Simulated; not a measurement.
Data:

FeP4:
```
FeP4
1.0
    2.50568    -5.12005     0.00000
    2.50568     5.12005     0.00000
    0.00000     0.00000     5.53744
Fe P
2 8
Direct
  0.17417   0.82583   0.75000
  0.82583   0.17417   0.25000
  0.00319   0.63662   0.13219
  0.99681   0.36338   0.63219
  0.63662   0.00319   0.86781
  0.36338   0.99681   0.36781
  0.30616   0.26921   0.80160
  0.69384   0.73079   0.30160
  0.26921   0.30616   0.19840
  0.73079   0.69384   0.69840
```

This is the PBE-relaxed structure. x, y and z are the axes in which the lattice vectors are written.

**Question.** All from PBE (plane waves, PAW), unless another level is named. Estimate the formation energy from the elements (no fitted shifts).

**Answer.** -0.40 eV/atom.

**Question.** Next, the electron effective mass?

**Answer.** 0.36, 0.60, 1.2 mₑ (principal values).

**Question.** Next, the smallest direct gap on the standard path?

**Answer.** 1.06 eV.

**Question.** Predict the valence-band maximum.

**Answer.** at Y (k = 0.500, 0.500, 0.000).

Space group C222_1. The first step of the workflow began from a Materials Project structure, measured or hypothetical; the Crystallography Open Database files this formula in space group No. 20, but the cells were not matched. Its standing as an ambient phase is unchecked. Symmetry was held in the PBE relaxation; whether a distortion lowers the energy is not shown. The run is not spin-polarised. The references are the lowest solids computed at this level, not always the standard phases.

Potentials: the later of the program's two PAW sets.
